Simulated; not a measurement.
# Two-dimensional NbAs4Ge2, first-principles data

NbAs$_{4}$Ge$_{2}$:
```yaml
crystal:
  lattice:
    - [3.73608, 0.00000, 0.00000]
    - [-1.86804, 3.23554, 0.00000]
    - [0.00000, 0.00000, 46.00000]
  atoms:
    - { symbol: As, position: [0.33333, 0.66667, 0.39094] }
    - { symbol: Ge, position: [0.66667, 0.33333, 0.41523] }
    - { symbol: As, position: [0.66667, 0.33333, 0.46745] }
    - { symbol: Nb, position: [0.00000, 0.00000, 0.50000] }
    - { symbol: As, position: [0.66667, 0.33333, 0.53255] }
    - { symbol: Ge, position: [0.66667, 0.33333, 0.58477] }
    - { symbol: As, position: [0.33333, 0.66667, 0.60906] }
```
The run is spin-polarised; directions of the spins, atom by atom: 0 0 0 ↑ 0 0 0.
Free-standing layer in the xy plane with vacuum along z and no interaction between images.

Method: DFT-r²SCAN+D4 with PAW potentials. Lattice and atoms are relaxed at this level; other levels are named.

**Structure**

```
Quantity                                     Value
-------------------------------------  -----------
In-plane lattice                       a = 3.736 Å
Distance between the outermost nuclei      10.03 Å
```

**Electronic structure**

```
Quantity                Result
--------------------  --------
Electronic character  metallic
Work function          4.98 eV
```

**Magnetism**

```
Quantity                  Result
--------------  ----------------
Magnetic order     ferromagnetic
Net moment      0.14 μB per atom
```

**Charges**

```
Item                                             Value
-------------  ---------------------------------------
Bader charges  As -0.82 to -0.34, Ge +0.48, Nb +1.36 e
```

Space group P-6m2 (MA2Z4 (prismatic core, outer Z over the empty site)-type). The layer was typed in or built on a layer type; whether it exists free-standing was not checked. The r²SCAN+D4 relaxation kept the symmetry of its start; its stability against distortions is not shown here. Spin order of the final state: ferromagnetic, the only order run, not a proven ground state. The cell computed holds one magnetic atom, so no antiferromagnetic order was within reach. Other orbital occupations within this spin state were not tried.

Potentials: the later of the program's two PAW sets.
